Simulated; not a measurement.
Phonons of a relaxed structure of Ti by density-functional perturbation theory (low response-accuracy setting, no LO–TO term) at Γ and zone-boundary points with q components 0 or ½ of the primitive reciprocal vectors. Level of theory: PBE (plane waves to 420 eV, PAW, scalar-relativistic). Γ-centred k-mesh 18×18×10, Fermi–Dirac smearing 0.05 eV. The values are rounded to 5 cm⁻¹; in metals and narrow-gap cells they move by 10 % and more with mesh and smearing.

```
Ti
1.0
    2.93885     0.00000     0.00000
   -1.46943     2.54512     0.00000
    0.00000     0.00000     4.64996
Ti
2
Direct
  0.33333   0.66667   0.75000
  0.66667   0.33333   0.25000
```

Space group P6₃/mmc (No. 194), hcp (Mg type).

```
q            wavenumbers (cm⁻¹; i marks imaginary)
-----------  -------------------------------------
Γ                            0 (×3), 130 (×2), 180
M (½, 0, 0)           105, 115, 210, 225, 240, 250
A (0, 0, ½)                      90 (×4), 190 (×2)
L (½, 0, ½)           175 (×2), 180 (×2), 270 (×2)
```

**Question.** What do these wavenumbers say about the structure?

**Answer.** No instability shows at these points (nothing beyond 15i cm⁻¹, the threshold used here). Other wavevectors were not sampled, so this does not prove stability.

No spin polarisation in the result.
